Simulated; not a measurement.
MgTe (P4/nmm), relaxed with PBE+D3(BJ) (plane waves, PAW): a = 5.537 Å, b = 5.537 Å, c = 4.185 Å, α = 90.00°, β = 90.00°, γ = 90.00°.

```
Item            Result
--------------  ------
ΔH_f (eV/atom)   -0.35
```

**Question.** The same phase is relaxed and computed with LDA in the same code. What are the cell and these values now?

**Answer.** a = b = 5.5314 Å, c = 4.6009 Å, α = β = γ = 90.00°.

- ΔH_f (eV/atom) = -0.40

Constructed cells (a structure type filled with these elements, in neither database checked): MgTe, P4/nmm (Mg on 2c, Te on 2a). Weakly bound layers, chains or molecules computed without a dispersion correction, so cells and soft constants are ill determined: MgTe, P4/nmm (Mg on 2c, Te on 2a) with LDA. All cells were relaxed under the symmetry of their starts (and spin orders); stability against distortions was not tested throughout. Spin–orbit coupling is left out wherever it is not named.

Potentials: the earlier of the program's two PAW sets. The files were generated under PBE; for other functionals the program regenerates the frozen cores, and for LDA and PBEsol the local potential too.

The program is a plane-wave DFT code.

Formation energies count from the lowest solids of the elements computed at the same level, not from gases.
